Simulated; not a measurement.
Relaxed-ion elastic tensor of AlPt$_{3}$N (anti-perovskite, Pm-3m) in GPa (Voigt order), PBEsol (plane waves, PAW); density 14.72 g/cm³, 14.13 Å³ per atom.

```csv
,1,2,3,4,5,6
1,312,174,174,0.0,0.0,0.0
2,174,312,174,0.0,0.0,0.0
3,174,174,312,0.0,0.0,0.0
4,0.0,0.0,0.0,-24.5,0.0,0.0
5,0.0,0.0,0.0,0.0,-24.5,0.0
6,0.0,0.0,0.0,0.0,0.0,-24.5
```

**Question.** Is the crystal mechanically stable?

**Answer.** No: the smallest eigenvalue of C is -24.5 GPa.

The start of the workflow was typed in or built on a structure type; neither database checked (COD, Materials Project) lists it. Whether it is the stable phase at ambient conditions was not checked. The PBEsol relaxation kept the symmetry of its start. At this level the phase is dynamically unstable (imaginary phonons). No spin polarisation was allowed. The volume moved by 18 % from the start of the relaxation. Its formation energy is positive at this level, so the cell may be metastable or incomplete. As this level gives no gap, shear constants depend on the k-mesh and smearing (Fermi–Dirac, 0.1 eV here). Scalar-relativistic: spin–orbit coupling is off unless named, which matters more the heavier the elements.

Potentials: the earlier of the program's two PAW sets. The files were generated under PBE; for other functionals the program regenerates the frozen cores, and for LDA and PBEsol the local potential too.
